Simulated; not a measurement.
# K₂BrCl: what symmetry allows forces and stress to be

```yaml
crystal:
  lattice:
    - [2.32335, 1.40068, 7.65611]
    - [-2.32335, 1.40068, 7.65611]
    - [0.00000, -2.57738, 7.61661]
  atoms:
    - { symbol: K, position: [0.75860, 0.75860, 0.71038] }
    - { symbol: K, position: [0.26291, 0.26291, 0.23331] }
    - { symbol: Br, position: [0.47374, 0.47374, 0.56208] }
    - { symbol: Cl, position: [0.00475, 0.00475, 0.99423] }
```

Level of theory: DFT PBEsol, scalar-relativistic, plane waves, PAW.

Plane waves to 420 eV, a k mesh through Γ of 6×6×6 on the computed 4-atom cell and Gaussian smearing (0.02 eV); no spin polarisation.

This distorted cell has space group Cm, with 2 operations.

Problem. Without a calculation: in which directions can each atom feel a force?

Solution. A force must be left unchanged by every operation that keeps its atom in place, so it lies in the space that those operations leave fixed. Atoms that the group maps onto each other feel forces of one size.
```json
{"atom": "K1", "site symmetry": "m", "operations at the site": "2", "equivalent to atom": "1", "allowed force (Cartesian)": "in the plane normal to (1.00, 0.00, 0.00)"}
{"atom": "K2", "site symmetry": "m", "operations at the site": "2", "equivalent to atom": "2", "allowed force (Cartesian)": "in the plane normal to (1.00, 0.00, 0.00)"}
{"atom": "Br3", "site symmetry": "m", "operations at the site": "2", "equivalent to atom": "3", "allowed force (Cartesian)": "in the plane normal to (1.00, 0.00, 0.00)"}
{"atom": "Cl4", "site symmetry": "m", "operations at the site": "2", "equivalent to atom": "4", "allowed force (Cartesian)": "in the plane normal to (1.00, 0.00, 0.00)"}
```

That leaves 8 independent force components of 12, tied by 2 conditions that the forces sum to zero, so 6 remain. A relaxation in this cell that keeps the symmetry moves the atoms in these directions alone.

Problem. And the stress tensor?

Solution. It must be invariant under the point group, which leaves 4 independent components: xz, xy vanish.

Problem. Do the computed values obey this?

Solution. Yes. Forces (eV/Å):
```
K1   0.000 -0.157  0.155
K2   0.000 -0.333  0.156
Br3  0.000  0.410 -0.252
Cl4  0.000  0.080 -0.058
```

Stress (GPa, compression positive, xx yy zz yz xz xy): -1.15 -0.19 -0.68 -0.81 0.00 0.00. The program imposes the same operations on density, forces and stress, so this confirms the analysis and is no independent test of the calculation.

Cost: the PBEsol single point behind this (4 atoms in its input) took 18 s of wall time on one thread (processor not recorded). The program was a development build.
